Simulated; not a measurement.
Cd2TeSe in space group P3m1 (No. 156; Cd on 1c, Cd on 1a, Te on 1a, Se on 1c), DFT-PBE with PAW potentials, all energies at zero smearing, with the estimated change up to a 700 eV cutoff added, with one set of potentials and settings (totals compare only within such a set). Cell of 4 atoms (2 Cd, 1 Te, 1 Se): -28960.060 eV.

| element | reference phase | E (eV/atom) |
|---|---|---|
| Cd | P6_3/mmc, 2 atoms in the cell | -8254.4547 |
| Te | P3_221, 3 atoms in the cell | -6979.9590 |
| Se | P3_121, 3 atoms in the cell | -5469.0798 |

Formation energy per atom, worked out: (-28960.060 − 2×(-8254.4547) − 1×(-6979.9590) − 1×(-5469.0798))/4 = -0.528 eV/atom (-51 kJ per mol of atoms), at 0 K, without zero-point energy or fitted corrections.

The first step of the workflow began from a Materials Project structure, measured or hypothetical; the Crystallography Open Database copy checked does not list it. Whether it is the stable phase at ambient conditions was not checked. The cell was relaxed with PBE under the symmetry of its start; of distortions, only those at the zone centre were tested. The references are the lowest solids computed at this level, not always the standard phases. Spin–orbit coupling is left out wherever it is not named.

Potentials: the later of the program's two PAW sets.
